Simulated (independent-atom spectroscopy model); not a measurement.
Simulated without chemical shifts from Dirac-Slater cross sections, dipole angular factors and TPP-2M paths; analyser transmission is flat. The TPP-2M gap parameter is set to 0, which shortens the paths if the solid is an insulator. Listed are full shells bound by more than 14 eV, with kinetic energy above 150 eV and area above 1 % of the strongest (a doublet is listed only if both partners pass the cuts on binding and kinetic energy, and then whole if its stronger partner passes 1 %); Auger lines and the 2s levels of N, O and F are left out, and shallow levels are bands in real solids. Conditions: photon energy 1253.6 eV, 54.7° between source and analyser; density 8.332 g/cm³.

**Question.** Which composition gives this spectrum?

```tsv
binding energy (eV)	relative intensity
23.9	3.4
24.9	2.4
54.6	9.7
55.5	6.7
73.5	8.8
83.6	4.9
94.6	3.3
117.8	100.0
122.2	78.1
136.0	3.5
137.1	1.4
160.7	16.6
166.5	8.5
229.6	7.1
385.0	71.2
405.7	46.9
484.9	22.9
493.2	15.7
609.5	27.4
714.6	9.5
720.5	7.5
756.5	4.3
846.2	6.2
884.7	2.5
```

In this model the signal per atom, relative to the largest, is 0.918 for the peak at 484.9, 0.221 for the peak at 160.7, 1.00 for the peak at 117.8.

A. Tl₂Sn₂Se₃
B. Tl₂Sn₃Se₂
C. Tl₄SnSe₃
D. Tl₃Sn₂Se₃

**Answer.** C. Assignments: 23.9 Sn 4d5/2, 24.9 Sn 4d3/2, 54.6 Se 3d5/2, 55.5 Se 3d3/2, 73.5 Tl 5p3/2, 83.6 Sn 4p, 94.6 Tl 5p1/2, 117.8 Tl 4f7/2, 122.2 Tl 4f5/2, 136.0 Tl 5s, 137.1 Sn 4s, 160.7 Se 3p3/2, 166.5 Se 3p1/2, 229.6 Se 3s, 385.0 Tl 4d5/2, 405.7 Tl 4d3/2, 484.9 Sn 3d5/2, 493.2 Sn 3d3/2, 609.5 Tl 4p3/2, 714.6 Sn 3p3/2, 720.5 Tl 4p1/2, 756.5 Sn 3p1/2, 846.2 Tl 4s, 884.7 Sn 3s. Intensity over signal per atom gives Sn 22.9/0.918 ≈ 25, Se 16.6/0.221 ≈ 75, Tl 100.0/1.00 ≈ 100, in the ratio 1 : 3 : 4.
